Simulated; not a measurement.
### Question
Each is relaxed and computed with an electronic-structure code at the r²SCAN level (PAW). Which is the only metal?
A) LaAl2Ge2, P-3m1 (Ge on 2d, Al on 2d, La on 1a)
B) AlCuGeSe4, I-4 (Al on 2c, Cu on 2a, Ge on 2b, Se on 8g)
C) AlGaN2, P3m1 (Al on 1a, Ga on 1c, N on 1c, N on 1a)
D) Al2O3, bixbyite

### Answer
A, LaAl2Ge2, P-3m1 (Ge on 2d, Al on 2d, La on 1a). LaAl2Ge2: metal; AlCuGeSe4: gap 1.34 eV (indirect); Al2O3: gap 6.31 eV (indirect); AlGaN2: gap 3.39 eV (direct). Not the usual ambient phase: Al2O3, bixbyite. Standing as an ambient phase not checked: LaAl2Ge2, P-3m1 (Ge on 2d, Al on 2d, La on 1a); AlCuGeSe4, I-4 (Al on 2c, Cu on 2a, Ge on 2b, Se on 8g); AlGaN2, P3m1 (Al on 1a, Ga on 1c, N on 1c, N on 1a). Perhaps ordered models of mixed-site phases: AlGaN2, P3m1 (Al on 1a, Ga on 1c, N on 1c, N on 1a). All cells were relaxed under the symmetry of their starts (and spin orders); stability against distortions was not tested throughout. Rows with no word on spin ran without spin polarisation. Spin–orbit coupling is left out wherever it is not named.

Potentials: the later of the program's two PAW sets.
